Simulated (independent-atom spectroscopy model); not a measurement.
# X-ray reflectivity of Rh / In₂O₃ / WSe₂ / Si

Calculated: specular X-ray reflectivity by Parratt recursion with Névot-Croce roughness and Henke factors; no beam divergence or background; θ is the grazing angle of incidence, not 2θ. Photon energy 17479.3 eV; layers from the top.

```tsv
layer	density (g/cm³)	thickness (nm)	roughness of its top (nm)
Rh	12.33	42.4	0.85
In₂O₃	7.09	15.4	0.63
WSe₂	8.47	30.8	0.42
Si	2.33	substrate	0.54
```

| θ (°) | log₁₀ R |
| --- | --- |
| 0.06 | -0.01 |
| 0.07 | -0.01 |
| 0.08 | -0.01 |
| 0.09 | -0.01 |
| 0.1 | -0.01 |
| 0.11 | -0.01 |
| 0.12 | -0.01 |
| 0.13 | -0.02 |
| 0.14 | -0.02 |
| 0.15 | -0.02 |
| 0.16 | -0.02 |
| 0.17 | -0.03 |
| 0.18 | -0.03 |
| 0.19 | -0.04 |
| 0.2 | -0.05 |
| 0.21 | -0.08 |
| 0.22 | -0.40 |
| 0.23 | -0.55 |
| 0.24 | -1.11 |
| 0.25 | -0.77 |
| 0.26 | -1.54 |
| 0.27 | -1.15 |
| 0.28 | -1.23 |
| 0.29 | -1.84 |
| 0.3 | -1.58 |
| 0.31 | -1.46 |
| 0.32 | -2.45 |
| 0.33 | -1.89 |
| 0.34 | -1.87 |
| 0.35 | -1.81 |
| 0.36 | -3.05 |
| 0.37 | -2.17 |
| 0.38 | -2.05 |
| 0.39 | -2.23 |
| 0.4 | -2.97 |
| 0.41 | -2.40 |
| 0.42 | -2.44 |
| 0.43 | -2.52 |
| 0.44 | -3.37 |
| 0.45 | -2.82 |
| 0.46 | -2.75 |
| 0.47 | -2.55 |
| 0.48 | -4.69 |
| 0.49 | -3.11 |
| 0.5 | -3.04 |
| 0.51 | -2.73 |
| 0.52 | -4.14 |
| 0.53 | -3.28 |
| 0.54 | -3.60 |
| 0.55 | -3.05 |
| 0.56 | -3.65 |
| 0.57 | -3.79 |
| 0.58 | -4.20 |
| 0.59 | -3.33 |
| 0.6 | -3.33 |
| 0.61 | -5.59 |
| 0.62 | -4.32 |
| 0.63 | -3.77 |
| 0.64 | -3.39 |
| 0.65 | -4.59 |

The reflectivity stays below one half from 0.22° on. Away from its ends the grid shows 12 minima deeper than 0.02 in log₁₀ R, and log₁₀ R is -4.6 at 0.65°. Above the critical angle this step would barely resolve the fastest fringes.
